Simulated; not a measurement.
GeO2:
Space group P4₂/mnm (No. 136); a = 4.379 Å, b = 4.379 Å, c = 2.864 Å, α = 90.00°, β = 90.00°, γ = 90.00°

```tsv
atom	site	symmetry	x	y	z
Ge	2a	m.mm	0.0000	0.0000	0.0000
O	4f	m.2m	0.3058	0.3058	0.0000
```

Relaxed at zero pressure with LDA (plane waves, PAW).

Problem. The volume is raised by 9 % and shape and atoms relax at that volume. What pressure results, and how do the axes share the change?

Solution. -16.0 GPa; a 3.9 %, b 3.9 %, c 0.9 %; the energy rises by 46 meV/atom.

Problem. The gap sampled on the k-mesh is 1.91 eV before. And after?

Solution. 1.04 eV.

Problem. Give the new structure.

Solution. 
Space group P4₂/mnm (No. 136); a = b = 4.551 Å, c = 2.891 Å, α = β = γ = 90.00°

```csv
atom,site,symmetry,x,y,z
Ge,2a,m.mm,0.0000,0.0000,0.0000
O,4f,m.2m,0.3099,0.3099,0.0000
```

The phase is kept; no other phase was compared at this pressure.

Space group P4_2/mnm (rutile). The cell was relaxed with LDA under the symmetry of its start; phonons on a q-mesh show no instability. Spin–orbit coupling is left out wherever it is not named.

Potentials: the later of the program's two PAW sets.
